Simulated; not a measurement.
Screening note. The figure of merit zT = S²σT/(κ_e + κ_L) asks for a large power factor and a small lattice thermal conductivity.

The reference row is Si. n-type doping of 1e19 cm⁻³, T = 300 K, cubic crystals. Assumed for all rows: τ = 5 fs, κ_L = 2 times the amorphous limit, Lorenz number 2.0×10⁻⁸ WΩ/K².

Computed with a plane-wave PAW program. gap, Seebeck coefficient, power factor at 10 fs: PBEsol, rigid bands, constant relaxation time, 300 K; conductivity mass, dilute limit: PBEsol, conductivity mass at 300 K from full bands, harmonic mean over directions; summed sound speed, volume per atom: r²SCAN, elastic tensor and relaxed cell. Band-transport values of all rows: cell and atoms relaxed with PBEsol.

Runs started from generated or typed cells of the structure named: CdS (for some of its values); Si (for some of its values). Spin–orbit coupling is left out unless named; it moves the gap of AgCl, CdS by under 0.05 eV.

```tsv
crystal	E_g (eV)	S (μV/K)	power factor at 10 fs (μW/(cm·K²))	conductivity mass, dilute limit (mₑ)	v_l + 2v_t (km/s)	V (Å³/atom)
AgCl (rock salt)	0.73	−140	2.10	0.26	5.8	21.31
CdS (zinc blende)	1.01	−79	1.18	0.13	8.0	25.38
Si (diamond type), reference	0.46	−309	9.45	–	19.9	20.17
Li2S (anti-fluorite)	3.20	−278	5.45	0.40	16.6	15.35
Na2S (anti-fluorite)	2.43	−151	2.15	0.29	12.0	23.00
```

The figures follow from the printed values by these rules: power factor = value at 10 fs × τ/10 fs; σ = power factor/S²; κ = 2 × 0.5567 (v_l + 2v_t)/V^(2/3) + LσT, with LσT = 6.0×10⁻⁴ σ; zT = 0.03 × power factor/κ in these units.

Compute power factor, σ, κ and zT for Li2S, showing the steps.


power factor: 5.45 × 5/10 = 2.725 μW/(cm·K²); σ = 10⁶ × 2.725/(−278)² = 35.26 S/cm; κ = 2 × 0.5567 × 16.6/15.35^(2/3) + 6.0×10⁻⁴ × 35.26 = 3.014 W/(m·K); zT = 0.03 × 2.725/3.014 = 0.027.

Rank all rows by zT, highest first.

The same steps for every row:

| crystal | power factor (μW/(cm·K²)) | σ (S/cm) | κ total (W/(m·K)) | zT |
|---|---|---|---|---|
| AgCl (rock salt) | 1.050 | 53.57 | 0.872 | 0.036 |
| CdS (zinc blende) | 0.5900 | 94.54 | 1.088 | 0.016 |
| Si (diamond type), reference | 4.725 | 49.49 | 3.020 | 0.047 |
| Li2S (anti-fluorite) | 2.725 | 35.26 | 3.014 | 0.027 |
| Na2S (anti-fluorite) | 1.075 | 47.15 | 1.680 | 0.019 |

By zT (highest first): Si (0.047 ± 0.0085), AgCl (0.036 ± 0.0064), Li2S (0.027 ± 0.0049), Na2S (0.019 ± 0.0035) ≈ CdS (0.016 ± 0.0029). The ± follows from allowances picked for this note (Seebeck coefficient 5 %, power factor at 10 fs 15 %, summed sound speed 3 %, volume per atom 1 %, 10 % for the model), carried to first order and added in quadrature; ≈ joins neighbours closer than their two ± added in quadrature. At the edge of that rule, so that a last digit could turn the call: Si and AgCl. 0 of the 4 others clearly beat the reference on this figure.

τ and κ_L are assumptions, so zT ranks band structures and softness and predicts no measured value: such a κ_L supposes heavy alloying or nanostructuring, and stiff single crystals conduct many times more. Whether the doping can be reached is untested. Where several phases of a formula are at hand, those over 0.1 eV/atom above the lowest were not drawn (by r²SCAN where it compared them, else by the largest value; a layered or molecular lowest phase counts only with a dispersion term); other phases could lie lower still. Rows are perfect crystals in the structures named, stable or not; films, defects and interfaces will differ. Rows were sampled with a lean to familiar crystals, related or not, whatever their agreement with measurement; tables with many equal figures were not kept. Limits of the draw: cubic crystals, gap of 0.15 to 3.5 eV, |S| over 40 μV/K, heavy elements only with spin–orbit coupling; no unfamiliar magnets, and cubic perovskites only if shown or known to be stable. As a rule kept out of such tables: 4f compounds, open-shell compounds run without a Hubbard term, cells found unstable in the tests at hand, cells close to a higher symmetry, and runs set to a pressure or over 12 % in volume from the crystal's fullest run. A dash marks a value that is not given here.
